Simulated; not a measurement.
Input:

Ru:
```cif
data_Ru
_chemical_formula_sum 'Ru1'
_space_group_name_H-M_alt 'P 1'
_space_group_IT_number 1
_cell_length_a 2.64869
_cell_length_b 2.64869
_cell_length_c 2.64869
_cell_angle_alpha 60.000
_cell_angle_beta 60.000
_cell_angle_gamma 60.000
loop_
_space_group_symop_operation_xyz
  'x, y, z'
loop_
_atom_site_label
_atom_site_type_symbol
_atom_site_fract_x
_atom_site_fract_y
_atom_site_fract_z
_atom_site_occupancy
Ru1 Ru 0.00000 0.00000 0.00000 1
```

This is the LDA-relaxed structure.

Problem. All from the unnamed program at the LDA level (PAW), unless another level is named. Give the Poisson's ratio.

Solution. 0.25.

Problem. What about the elastic constants (relaxed ions, GPa)?

Solution. C11 = 549, C12 = 267, C44 = 282.

Space group Fm-3m (fcc (Cu type)). The workflow started from an entry of the Crystallography Open Database (COD), which files this formula under 2 space groups. It is not the phase usual at ambient conditions (space group No. 194). The LDA relaxation kept the symmetry of its start; whether a distortion lowers the energy is not shown. The run is not spin-polarised. As this level gives no gap, shear constants depend on the k-mesh and smearing (Fermi–Dirac, 0.1 eV here). On the denser mesh and wider smearing of the elastic run this cell carries a stress of 0.3 GPa.

Potentials: the later of the program's two PAW sets.
